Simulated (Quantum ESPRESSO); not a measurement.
**KSrCO₃F: field gradients at the nuclei**

```
CELL_PARAMETERS angstrom
      5.31426     0.00000     0.00000
     -2.65713     4.60228     0.00000
      0.00000     0.00000     4.76639
ATOMIC_POSITIONS crystal
  K  0.66667 0.33333 0.00000
  Sr 0.33333 0.66667 0.50000
  C  0.00000 0.00000 0.50000
  O  0.85839 0.71678 0.50000
  O  0.85839 0.14161 0.50000
  O  0.28322 0.14161 0.50000
  F  0.33333 0.66667 0.00000
```
The cell comes from the Materials Project (a computed structure). It is KSrCO3F in P-6m2; whether this form has been observed was not checked. Stability against distortions was not tested. Forces on the atoms reach 0.32 eV/Å at this level.

Computed: field gradients by a PBE PAW density (pw.x of a modified build of Quantum ESPRESSO, JTH datasets) with the all-electron reconstruction of Petrilli and co-workers, 22.5 Ha, k-mesh 5×5×5 through Γ.

```tsv
site	site symmetry	Vzz (a.u.)	η_Q	∣C_Q∣ (MHz)
K (atom 1)	-6m2	-0.178	0.00	2.45 (³⁹K)
Sr (atom 2)	-6m2	-0.243	0.00	17.4 (⁸⁷Sr)
C (atom 3)	-6m2	0.372	0.00	–
O (atoms 4, 5, 6)	mm2	1.158	0.93	6.96 (¹⁷O)
F (atom 7)	-6m2	-0.027	0.00	–
```

Quadrupole moments taken as inputs (sizes, barn, from the tables of PySCF and pymatgen): ³⁹K 0.0585, ⁸⁷Sr 0.305, ¹⁷O 0.0256.

Principal values are ordered |Vxx| ≤ |Vyy| ≤ |Vzz|, η = (Vxx − Vyy)/Vzz, and C_Q = eQVzz/h is given by its size. Cores are frozen. Against all-electron runs on small test molecules, this scheme's |Vzz| missed by +10 % on K, +9 % on C, −2 to +6 % on O, −6 to +4 % (−29 % in KF) on F. Sr had no test against all-electron runs. Where η passes 0.9 the sign of Vzz means little.
